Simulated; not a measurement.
CrHgF₆:
```
CELL_PARAMETERS angstrom
      2.56263     1.47953     4.75279
     -2.56263     1.47953     4.75279
      0.00000    -2.95907     4.75279
ATOMIC_POSITIONS crystal
  F  0.20693 0.62742 0.94273
  F  0.94273 0.20693 0.62742
  F  0.62742 0.94273 0.20693
  F  0.79307 0.37258 0.05727
  F  0.05727 0.79307 0.37258
  F  0.37258 0.05727 0.79307
  Cr 0.00000 0.00000 0.00000
  Hg 0.50000 0.50000 0.50000
```
Starting moments (μB, in the order of the atoms F F F F F F Cr Hg): 0.0 0.0 0.0 0.0 0.0 0.0 1.8 0.0.

Relaxed with r²SCAN. Special points in fractions of this cell's reciprocal vectors: Γ (0.000, 0.000, 0.000); T (0.500, 0.500, 0.500); H2 (0.769, 0.231, 0.500); H0 (0.500, -0.231, 0.231); L (0.500, 0.000, 0.000); S0 (0.366, -0.366, 0.000); S2 (0.634, 0.000, 0.366); F (0.500, 0.000, 0.500).

Q: List the band energies nearest the valence-band maximum at these points for DFT-r²SCAN with PAW potentials.

A: In eV from the valence-band maximum; about four levels below and three above (degenerate sets whole), none deeper than 8.9 eV; points with the same levels are listed once.

| k | below | above |
|---|---|---|
| Γ ↑ | -1.97 -1.97 -0.01 -0.01 | 0.61 2.88 3.88 3.88 |
| T ↑ | -1.55 -1.55 -0.27 -0.27 | 0.68 3.65 3.65 |
| H2 ↑ | -1.75 -1.55 -0.27 -0.15 | 0.76 2.85 3.70 |
| L ↑ | -1.59 -1.42 -0.40 -0.16 | 0.69 3.53 3.68 |
| S0 ↑ | -1.70 -1.56 -0.31 -0.13 | 0.76 2.86 3.74 |
| F ↑ | -1.80 -1.46 -0.46 0.00 | 0.78 2.65 3.87 |
| Γ ↓ | -2.44 -2.44 -1.78 -1.78 | 2.02 2.98 3.47 3.47 |
| T ↓ | -2.29 -2.29 -1.51 -1.51 | 2.11 3.40 3.40 |
| H2 ↓ | -2.39 -2.16 -1.63 -1.44 | 2.16 2.79 3.40 |
| L ↓ | -2.29 -2.28 -1.55 -1.40 | 2.10 3.31 3.42 |
| S0 ↓ | -2.35 -2.25 -1.61 -1.44 | 2.15 2.80 3.40 |
| F ↓ | -2.54 -2.39 -1.72 -1.36 | 2.14 2.56 3.45 |

Space group R-3. The workflow started from an entry of the Crystallography Open Database (COD). Whether it is the stable phase at ambient conditions was not checked. The cell was relaxed with r²SCAN under the symmetry of its start; its stability against distortions is not shown here. Magnetic state: ferromagnetic, the only order run, not a proven ground state. The cell computed holds one magnetic atom, so no antiferromagnetic order was within reach. Other orbital occupations within this spin state were not tried. No Hubbard U is applied. Scalar-relativistic: spin–orbit coupling is off unless named, which matters more the heavier the elements.

Potentials: the later of the program's two PAW sets.
